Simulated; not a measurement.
SbOsSe:
```cif
data_Os4Sb4Se4
_chemical_formula_sum 'Sb4 Os4 Se4'
_space_group_name_H-M_alt 'P21/c'
_space_group_IT_number 14
_space_group_name_Hall '-P 2ybc'
_cell_length_a 6.41399
_cell_length_b 6.33800
_cell_length_c 6.45403
_cell_angle_alpha 90.000
_cell_angle_beta 112.791
_cell_angle_gamma 90.000
loop_
_space_group_symop_operation_xyz
  'x, y, z'
  '-x, -y, -z'
  '-x, y+1/2, -z+1/2'
  'x, -y+1/2, z+1/2'
loop_
_atom_site_label
_atom_site_type_symbol
_atom_site_symmetry_multiplicity
_atom_site_Wyckoff_symbol
_atom_site_fract_x
_atom_site_fract_y
_atom_site_fract_z
_atom_site_occupancy
Sb1 Sb 4 e 0.14464 0.36500 0.37904 1
Os1 Os 4 e 0.71313 0.49472 0.20004 1
Se1 Se 4 e 0.65018 0.13312 0.31748 1
```

Relaxed at zero pressure with r²SCAN (plane waves, PAW).

Task: The volume is lowered by 3 % and shape and atoms relax at that volume. What pressure results, and how do the axes share the change?

Result: 4.8 GPa; a -1.1 %, b -0.9 %, c -1.1 %; the energy rises by 9 meV/atom.

Task: The gap sampled on the k-mesh is 1.27 eV before. And after?

Result: 1.32 eV.

Task: Give the new structure.

Result: 
Space group P2₁/c (No. 14); a = 6.3456 Å, b = 6.2818 Å, c = 6.3857 Å, α = 90.00°, β = 112.82°, γ = 90.00°

| atom | site | symmetry | x | y | z |
|---|---|---|---|---|---|
| Sb | 4e | 1 | 0.1450 | 0.3650 | 0.3787 |
| Os | 4e | 1 | 0.7130 | 0.4943 | 0.1995 |
| Se | 4e | 1 | 0.6511 | 0.1332 | 0.3161 |

The phase is kept; no other phase was compared at this pressure.

Space group P2_1/c. The workflow started from a Materials Project entry (that database holds measured and hypothetical structures alike); the Crystallography Open Database copy checked does not list it. Whether it is the stable phase at ambient conditions was not checked. The cell was relaxed with r²SCAN under the symmetry of its start; whether a distortion lowers the energy is not shown. No spin polarisation was allowed. Spin–orbit coupling is left out wherever it is not named.

Potentials: the later of the program's two PAW sets.
